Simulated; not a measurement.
CuF:
```
CuF
1.0
    0.00000     2.33295     2.33295
    2.33295     0.00000     2.33295
    2.33295     2.33295     0.00000
Cu F
1 1
Direct
  0.00000   0.00000   0.00000
  0.75000   0.75000   0.75000
```

Relaxed with LDA. Special points in fractions of this cell's reciprocal vectors: Γ (0.000, 0.000, 0.000); X (0.500, 0.000, 0.500); U (0.625, 0.250, 0.625); K (0.375, 0.375, 0.750); L (0.500, 0.500, 0.500); W (0.500, 0.250, 0.750).

List the band energies nearest the Fermi level at these points for LDA (plane waves, PAW).

In eV from the Fermi level; about four levels below and three above (degenerate sets whole), none deeper than 8.9 eV; … stands for higher levels left out; points with the same levels are listed once.

```csv
k,below,above
Γ,-6.71 -6.71 -6.71 -1.67 -1.06 -1.06,0.02 0.02 0.02
X,-1.01 -0.82 -0.57 -0.57,4.49 …
U,-1.02 -0.96 -0.57 -0.43,5.52 …
L,-0.98 -0.98 -0.33 -0.33,3.80 …
W,-1.23 -0.85 -0.69 -0.33,5.96 …
```

Space group F-43m (zinc blende). The workflow started from an entry of the Crystallography Open Database (COD). Whether it is the stable phase at ambient conditions was not checked. Symmetry was held in the LDA relaxation. At this level the phase is mechanically unstable. No spin polarisation was allowed. The volume moved by 32 % from the start of the relaxation. No Hubbard U is applied. Without spin polarisation and U, an open-shell compound can come out a false metal.

Potentials: the later of the program's two PAW sets.
